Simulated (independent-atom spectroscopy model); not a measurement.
Photoelectron survey of Ca₃Ga₃N₅

Material: Ca₃Ga₃N₅, density 4.259 g/cm³ (from a DFT-relaxed cell). Simulated without chemical shifts from Dirac-Slater cross sections, dipole angular factors and TPP-2M paths; analyser transmission is flat. The TPP-2M gap parameter is set to 0, which shortens the paths if the solid is an insulator. Listed are full shells bound by more than 14 eV, with kinetic energy above 150 eV and area above 1 % of the strongest (a doublet is listed only if both partners pass the cuts on binding and kinetic energy, and then whole if its stronger partner passes 1 %); Auger lines and the 2s levels of N, O and F are left out, and shallow levels are bands in real solids.

Conditions: photon energy 1486.7 eV, 60° between source and analyser.

```
binding energy (eV)  assignment  relative intensity
               18.7       Ga 3d                13.7
               25.4       Ca 3p                 6.5
               44.3       Ca 3s                 4.7
              100.0    Ga 3p3/2                26.5
              103.5    Ga 3p1/2                13.7
              159.5       Ga 3s                14.2
              346.2    Ca 2p3/2                35.1
              349.7    Ca 2p1/2                18.0
              401.6        N 1s                31.9
              438.4       Ca 2s                27.2
             1116.4    Ga 2p3/2               100.0
             1143.2    Ga 2p1/2                49.0
             1299.0       Ga 2s                19.8
```

Task: How do the shares of the listed intensity compare with the atomic fractions?

Result: Ga: 65.8 % of the intensity, 27.3 % of the atoms; Ca: 25.4 % of the intensity, 27.3 % of the atoms; N: 8.9 % of the intensity, 45.5 % of the atoms. Subshell cross sections and mean free paths differ from peak to peak.
